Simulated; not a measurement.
The following input was run with an electronic-structure code.

```yaml
crystal:
  lattice:
    - [0.0, 3.5695753206, 3.5695753206]
    - [3.5695753206, 0.0, 3.5695753206]
    - [3.5695753206, 3.5695753206, 0.0]
  atoms:
    - { symbol: Sr, position: [0.75, 0.75, 0.75] }
    - { symbol: Sr, position: [0.25, 0.25, 0.25] }
    - { symbol: Rh, position: [0.0, 0.0, 0.0] }
basis:
  ecutwfc: 500
kpoints:
  mp_grid: { grid: [10, 10, 10] }
hamiltonian:
  xc: r2scan
scf:
  occupations: { method: gaussian, width: 0.1 }
output:
  forces: true
  stress: true
  eigenvalues: true
```

Run as
```bash
dft run input.yaml --threads 1 --pin off --max-ram 1331MiB --backend cpu --events-out ev --progress --plain --runs-dir out
```

Theory: DFT r2SCAN, scalar-relativistic, plane waves, PAW.

From the run's log, abridged:

```
Pseudopotentials: kind: paw
Pseudopotential: Sr, paw, valence charge 10, recommended cutoff 500 eV (meta_gga)
Pseudopotential: Rh, paw, valence charge 17, recommended cutoff 500 eV (meta_gga)
Functional definition: r2SCAN
Crystal: 3 atoms, lattice volume = 90.966 Å³
Basis set: ecut = 500 eV, 2277 PW (Γ), exchange–correlation on 160×160×160 points (64 copies of the dense FFT grid, shifted against one another)
Bands: 23, of which v1, the nominal top of the filled ones, is band 19 counted from 1 (18 counted from 0)
Symmetry: 48 space group operations
Space group: Fm-3m (ITA 225), of the structure as read, at distance tolerance 4.5e-5 Å
k-points: 47 of 1000
Initial density: superposition of atomic densities (neutral atoms: chi_scale 0, normalization atom), corrected by the library's trained network
Initial wavefunctions: pseudopotential atomic-orbital guess
Functional: x = r2scan, c = r2scan; τ floored in thin density (d = 2e-4 eV/Å³)
SCF iter   1: F=—  HF=-13525.685248 eV  |F-HF|=—  |Δ(HF+E_count)|=         —  Δρ=8.92e-3  dr2=1.38e-1  dr2_τ=1.95e-2  ethr=1.77e-3  ⟨swp⟩=8.0  Hψ=6165  notcnv=0
SCF iter   2: F=—  HF=-13525.817563 eV  |F-HF|=—  |Δ(HF+E_count)|=   1.32e-1  Δρ=5.04e-3  dr2=1.47e-2  dr2_τ=5.27e-3  ethr=3.73e-4  ⟨swp⟩=2.2  Hψ=1983  notcnv=0  defer=3
SCF iter   3: F=—  HF=-13525.819474 eV  |F-HF|=—  |Δ(HF+E_count)|=   1.91e-3  Δρ=2.39e-3  dr2=8.98e-3  dr2_τ=1.77e-4  ethr=3.97e-5  ⟨swp⟩=2.2  Hψ=1459  notcnv=0  defer=3
SCF iter   4: F=—  HF=-13525.819936 eV  |F-HF|=—  |Δ(HF+E_count)|=   4.62e-4  Δρ=9.69e-4  dr2=9.65e-4  dr2_τ=5.29e-5  ethr=2.43e-5  ⟨swp⟩=2.0  Hψ=1388  notcnv=0  defer=3
SCF iter   5: F=—  HF=-13525.820109 eV  |F-HF|=—  |Δ(HF+E_count)|=   1.73e-4  Δρ=4.84e-4  dr2=4.35e-4  dr2_τ=1.95e-5  ethr=2.61e-6  ⟨swp⟩=2.0  Hψ=1387  notcnv=0  defer=3
SCF iter   6: F=—  HF=-13525.820192 eV  |F-HF|=—  |Δ(HF+E_count)|=   8.32e-5  Δρ=2.15e-4  dr2=8.60e-5  dr2_τ=5.53e-7  ethr=1.18e-6  ⟨swp⟩=2.0  Hψ=1264  notcnv=0  defer=3
SCF iter   7: F=—  HF=-13525.820236 eV  |F-HF|=—  |Δ(HF+E_count)|=   4.35e-5  Δρ=4.75e-5  dr2=4.95e-6  dr2_τ=9.98e-8  ethr=2.32e-7  ⟨swp⟩=2.0  Hψ=1397  notcnv=0  defer=3
SCF iter   8: F=—  HF=-13525.820241 eV  |F-HF|=—  |Δ(HF+E_count)|=   5.87e-6  Δρ=2.20e-5  dr2=5.73e-7  dr2_τ=3.53e-8  ethr=1.34e-8  ⟨swp⟩=2.2  Hψ=1678  notcnv=0  defer=3
SCF iter   9: F=-13525.820242 eV  HF=-13525.820242 eV  |F-HF|=4.46e-9  |Δ(HF+E_count)|=   1.33e-7  Δρ=3.86e-6  dr2=1.40e-8  dr2_τ=1.78e-9  ethr=2.70e-10  ⟨swp⟩=8.3  Hψ=5880  notcnv=0
SCF 1 converged in 9 iterations: F = -13525.820242 eV  dr2 = 1.40e-8
SCF converged after 9 iterations
Free energy (F): -13525.820242 eV
Harris-Foulkes:  -13525.820242 eV  (|F-HF|=4.46e-9)
Internal energy: -13525.804478 eV  (E = F + TS)
E sigma→0 (E₀):  -13525.812360 eV
Entropy (-TS):   -0.015763 eV (-5.254 meV/atom)
Fermi energy:    9.363758 eV
--- Per-component energies (eV) ---
  E_band       = -473.151844
  E_kinetic    = 1069.411916
  E_local      = -4176.991405  (includes V_loc(G=0)·N_el)
  E_nonlocal   = 763.866053
  E_hartree    = 1430.588107
  E_xc         = -543.156485
  E_vxc        = -669.387404  (∫ρ·V_xc dr)
  E_paw        = -9038.060458  (= ΣΔE_a)
  E_vpaw       = -362.076868  (= ΣTr[D̂ρ^β])
  E_aug_tail   = 0.000635  (compensation charges beyond the density's cutoff)
  E_vtau       = 40.841407  (kinetic-family band-sum trace: ∫τ·v_τ [+ j·A + Jᵃ·Aᵃ] dr)
  E_ewald      = -3030.800809
  E_core_change = -0.662032  (= ΣΔE_core)
  E_smearing   = -0.015763  (= −TS)
--- Forces (eV/Å), atoms counted from 1 ---
  atom   1  Sr     0.00000000     0.00000000     0.00000000
  atom   2  Sr     0.00000000     0.00000000     0.00000000
  atom   3  Rh     0.00000000     0.00000000     0.00000000
--- Stress (GPa, compression-positive) ---
        2.332791       0.000000       0.000000
        0.000000       2.332791       0.000000
        0.000000       0.000000       2.332791
  P = ⅓ Tr σ = 2.3328 GPa (23.328 kbar)
--- Band table (eV; the first three rows and the last of 47) ---
  k-point 0: bands = ["-69.8549", "-37.0119", "-37.0119", "-37.0119", "-27.2768", "-27.1342", "-8.8962", "-8.8962", "-8.8962", "-8.4583", "-8.4583", "-8.4583", "5.3144", "7.5801", "7.5801", "8.1256", "8.1256", "8.1256", "9.9914", "9.9914", "9.9914", "12.4283", "12.4283"]
  k-point 1: bands = ["-69.8549", "-37.0120", "-37.0119", "-37.0119", "-27.2730", "-27.1376", "-8.8873", "-8.8865", "-8.8865", "-8.4759", "-8.4702", "-8.4702", "5.4450", "7.6032", "7.6032", "8.0803", "8.1093", "8.1093", "9.8937", "10.0919", "10.0919", "12.4474", "12.4474"]
  k-point 2: bands = ["-69.8549", "-37.0122", "-37.0119", "-37.0119", "-27.2622", "-27.1475", "-8.8622", "-8.8581", "-8.8581", "-8.5236", "-8.5044", "-8.5044", "5.8169", "7.6656", "7.6656", "7.9813", "8.0693", "8.0693", "9.6422", "10.3724", "10.3724", "12.5195", "12.5195"]
  k-point 46: bands = ["-69.8548", "-37.0125", "-37.0123", "-37.0121", "-27.2096", "-27.1959", "-9.0391", "-8.9975", "-8.7777", "-8.6087", "-8.3929", "-8.3709", "7.4575", "7.5733", "7.6766", "7.9301", "7.9666", "8.2284", "9.6974", "10.6493", "10.8351", "12.4009", "12.5178"]
```

The calculation finished and met its thresholds.

Timing: the r2SCAN single point behind this (3 atoms in its input) needed 23 s of wall time on one thread (processor not recorded). The program was a development build.
